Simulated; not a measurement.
A generated cell, not matched to a known phase here, of RbNa: P4/nmm, origin choice 1 (No. 129), tP4; a = b = 4.7629 Å, c = 11.3344 Å, α = β = γ = 90.00°; Rb 2c (0.000, 0.500, 0.178); Na 2c (0.500, 0.000, 0.435). All values below come from r2SCAN (plane waves to 500 eV, PAW, scalar-relativistic). Element references, the lowest calculated here: Rb (C2/m, a distorted bcc cell, not the ambient form), Na (P6₃/mmc, not the ambient form).

Total energies (eV/atom, σ → 0; comparable only within this code, potentials and settings):

| phase | E (eV/atom) |
|---|---|
| RbNa (P4/nmm) | -2383.279 |
| Rb (C2/m) | -3277.996 |
| Na (P6₃/mmc) | -1488.615 |

What is the formation energy of this P4/nmm form of RbNa from the elements?

E_f = -2383.279 − [1 × (-3277.996) + 1 × (-1488.615)] / 2 = 0.03 eV/atom.

With only the elements to compare with, this cell lies 0.03 eV/atom above their hull: RbNa → Na + Rb (Na P6₃/mmc, Rb C2/m) releases that much. A lower structure of this composition may exist.

Hull of the energies calculated here, no anion corrections, zero temperature, no zero-point energy; an uncalculated phase could lie lower. Values are rounded to 0.01 eV/atom. Not shown to be the ambient phase of their composition (a lower form may be missing, and a cell relaxed within its start's symmetry can be a saddle point): RbNa (P4/nmm). The compounds carry no spin polarisation.
